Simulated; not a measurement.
Surface loss at microwave frequencies, Drude damping in the near infrared and electronic heat conduction all follow from the resistivity and the plasma energy of a metal.

The yardstick is fcc Au. Frequency 30 GHz, photon energy 0.8 eV, T = 300 K, Lorenz number 2.44×10⁻⁸ WΩ/K². All rows are cubic metals, run without spin polarisation.

Computed with a plane-wave PAW program. resistivity, plasma energy, N(E_F): LDA, Boltzmann equation with harmonic phonons, 300 K, mean over directions.

Spin–orbit coupling is left out unless named.

Model: R_s = √(πfμ₀ρ) = 6.283 mΩ × √(f ρ); ħγ = ħε₀ω_p²ρ = 0.1345 meV × (ħω_p)² ρ; quality = ω/γ; κ_e = L₀T/ρ = 732/ρ.

```
crystal            ρ (μΩ·cm)  ħω_p (eV)  N(E_F) (states/eV/atom)  surface resistance (mΩ)  damping ħγ (meV)  Drude quality  electronic κ (W/(m·K))
-----------------  ---------  ---------  -----------------------  -----------------------  ----------------  -------------  ----------------------
fcc Cu                   1.6        9.3                     0.29                       44              18.6             43                     460
fcc Ca                    17        3.5                     2.09                        ?                 ?              ?                       ?
TiC (rock salt)           12        3.6                     0.14                      120              20.9             38                      61
fcc Ag                   1.6        9.4                     0.26                       44              19.0             42                     460
fcc Au, reference        2.3        9.0                     0.28                       52              25.1             32                     320
bcc Li                    13        6.8                     0.48                      120              80.9            9.9                      56
TaC (rock salt)           15        8.4                     0.31                      130               142            5.6                      49
bcc Mo                   5.3        9.1                     0.58                        ?                 ?              ?                       ?
RuAl (CsCl type)         6.4        8.0                     0.77                        ?                 ?              ?                       ?
```

Q: What belongs in the gaps?

A: 
- bcc Mo: R_s = 6.283 × √(30 × 5.3) = 79 mΩ; ħγ = 0.1345 × 9.1² × 5.3 = 59.0 meV; Drude quality: 800/59.0 = 14; κ_e = 732/5.3 = 140 W/(m·K).
- fcc Ca: R_s = 6.283 × √(30 × 17) = 140 mΩ; ħγ = 0.1345 × 3.5² × 17 = 28.0 meV; Drude quality: 800/28.0 = 29; κ_e = 732/17 = 43 W/(m·K).
- RuAl: R_s = 6.283 × √(30 × 6.4) = 87 mΩ; ħγ = 0.1345 × 8.0² × 6.4 = 55.1 meV; Drude quality: 800/55.1 = 15; κ_e = 732/6.4 = 110 W/(m·K).

By Drude quality (highest first): fcc Cu (43 ± 8.1) ≈ fcc Ag (42 ± 7.9) ≈ TiC (38 ± 7.2) ≈ fcc Au (32 ± 6.0) ≈ fcc Ca (29 ± 5.4), RuAl (15 ± 2.8) ≈ bcc Mo (14 ± 2.6), bcc Li (9.9 ± 1.9), TaC (5.6 ± 1.1). The ± follows from allowances picked for this note (resistivity 12 %, plasma energy 4 %, 12 % for the model), carried to first order and added in quadrature; ≈ joins neighbours closer than their two ± added in quadrature. At the edge of that rule, so that a last digit could turn the call: fcc Au and fcc Ag. 2 of the 8 others clearly beat the reference on this figure.

Only phonon scattering is included, so films lose more. Interband absorption, often the larger optical loss, is outside the Drude quality. Resistivities move by up to 12 % from half the mesh. For fcc Ca, this LDA resistivity is several times the measured one, far outside the allowance, so its row and rank don't describe the real metal. The rows are a sample of cubic metals; oxides, V to Ni (no spin in these runs) and Tl, Pb, Bi were not drawn. Limits of the draw: cubic metals without O, V to Ni, Tl, Pb or Bi. As a rule kept out of such tables: 4f compounds, open-shell compounds run without a Hubbard term, cells found unstable in the tests at hand, cells close to a higher symmetry, and runs set to a pressure or over 12 % in volume from the crystal's fullest run.
